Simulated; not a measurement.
Data:

KI:
```
KI
1.0
    0.00000     3.54587     3.54587
    3.54587     0.00000     3.54587
    3.54587     3.54587     0.00000
K I
1 1
Direct
  0.00000   0.00000   0.00000
  0.50000   0.50000   0.50000
```

This is the r²SCAN-relaxed structure.

### Question
All from the unnamed program at the r²SCAN level (PAW), unless another level is named. Predict the Bader charges.

### Answer
K +0.84, I -0.84 e.

### Question
What about the static dielectric constant ε0 (ions relaxed, cell fixed)?

### Answer
5.00.

Space group Fm-3m (rock salt). The cell was relaxed with r²SCAN under the symmetry of its start; of distortions, only those at the zone centre were tested. Scalar-relativistic: spin–orbit coupling is off unless named, which matters more the heavier the elements.

Potentials: the later of the program's two PAW sets.
